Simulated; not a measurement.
SnSe:
```
SnSe
1.0
    1.93372    -5.32269     0.00000
    1.93372     5.32269     0.00000
    0.00000     0.00000     5.94643
Sn Se
2 2
Cartesian
  1.93372   3.64644   1.48661
  1.93372  -3.64644   4.45982
  1.93372  -3.58027   1.48661
  1.93372   3.58027   4.45982
```

Relaxed with LDA. Special points in fractions of this cell's reciprocal vectors: Γ (0.000, 0.000, 0.000); Y (-0.500, 0.500, 0.000); C0 (-0.283, 0.717, 0.000); Σ0 (0.283, 0.283, 0.000); Z (0.000, 0.000, 0.500); A0 (0.283, 0.283, 0.500); E0 (-0.283, 0.717, 0.500); T (-0.500, 0.500, 0.500); S (0.000, 0.500, 0.000); R (0.000, 0.500, 0.500).

Q: List the band energies nearest the Fermi level at these points for LDA (plane waves, PAW).

A: In eV from the Fermi level; about four levels below and three above (degenerate sets whole), none deeper than 8.9 eV; points with the same levels are listed once.

| k | below | above |
|---|---|---|
| Γ | -2.56 -2.53 -2.10 -1.39 | 1.77 2.91 3.53 |
| Y | -2.75 -1.46 -0.93 -0.35 | 1.06 2.23 3.20 |
| C0 | -3.78 -3.27 -2.46 -1.09 | 0.72 2.24 3.33 |
| Z | -1.99 -1.99 -1.75 -1.75 | 1.77 1.77 2.41 2.41 |
| A0 | -2.53 -2.53 -0.58 -0.58 | 0.91 0.91 1.59 1.59 |
| T | -2.14 -2.14 -0.09 -0.09 | 0.90 0.90 1.56 1.56 |
| S | -3.71 -3.67 -2.59 -1.63 | 1.37 1.62 3.70 |
| R | -3.07 -3.07 -0.74 -0.74 | 1.00 1.00 1.96 1.96 |

Space group Cmcm. This is a known high-temperature phase of the composition, computed here at zero pressure and temperature. Symmetry was held in the LDA relaxation; of distortions, only those at the zone centre were tested. A crystal of weakly bound layers computed without a dispersion correction: the cell and the soft elastic constants depend strongly on that. Scalar-relativistic: spin–orbit coupling is off unless named, which matters more the heavier the elements.

Potentials: the later of the program's two PAW sets.
